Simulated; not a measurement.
MoP:
```cif
data_MoP
_chemical_formula_sum 'Mo1 P1'
_space_group_name_H-M_alt 'P 1'
_space_group_IT_number 1
_cell_length_a 3.20677
_cell_length_b 3.20677
_cell_length_c 3.17361
_cell_angle_alpha 90.000
_cell_angle_beta 90.000
_cell_angle_gamma 120.000
loop_
_space_group_symop_operation_xyz
  'x, y, z'
loop_
_atom_site_label
_atom_site_type_symbol
_atom_site_fract_x
_atom_site_fract_y
_atom_site_fract_z
_atom_site_occupancy
Mo1 Mo 0.00000 0.00000 0.00000 1
P1 P 0.33333 0.66667 0.50000 1
```

Relaxed with PBEsol.

### Question
Decompose the optical modes at the zone centre into irreducible representations, and say which are infrared and Raman allowed.

### Answer
Point group -6m2: Γ_opt = A2'' + E'. Infrared: A2'', E'. Raman: E'.

### Question
Assign frequencies (DFPT, DFT-PBEsol with PAW potentials).

### Answer
A2'' 408, E' 410 cm⁻¹.

Space group P-6m2. The cell was relaxed with PBEsol under the symmetry of its start; of distortions, only those at the zone centre were tested. The run is not spin-polarised. As this level gives no gap, phonon frequencies hold no LO–TO term and depend on the k-mesh and smearing (Fermi–Dirac, 0.1 eV here).

Potentials: the earlier of the program's two PAW sets. The files were generated under PBE; for other functionals the program regenerates the frozen cores, and for LDA and PBEsol the local potential too.
